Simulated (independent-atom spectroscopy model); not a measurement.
Simulated ion backscattering from a thin film (Rutherford cross sections with L'Ecuyer screening, mean atomic weights, no energy loss or resonances); ideal resolution, and atoms about as light as the ion give no peak. Conditions: 2 MeV ⁴He ions, scattering angle 150°.

Problem. Which composition gives this spectrum?

```tsv
energy (keV)	relative intensity
1552	2.1
1756	20.7
1824	100.0
```

In this model the signal per atom, relative to the largest, is 0.168 for the peak at 1552, 0.553 for the peak at 1756, 1.00 for the peak at 1824.

A. Dy₃In₄Co₂
B. DyIn₅Co
C. DyInCo₄
D. Dy₈In₃Co

Solution. D. Assignments: 1552 Co, 1756 In, 1824 Dy. Intensity over signal per atom gives Co 2.1/0.168 ≈ 12, In 20.7/0.553 ≈ 38, Dy 100.0/1.00 ≈ 100, in the ratio 1 : 3 : 8.
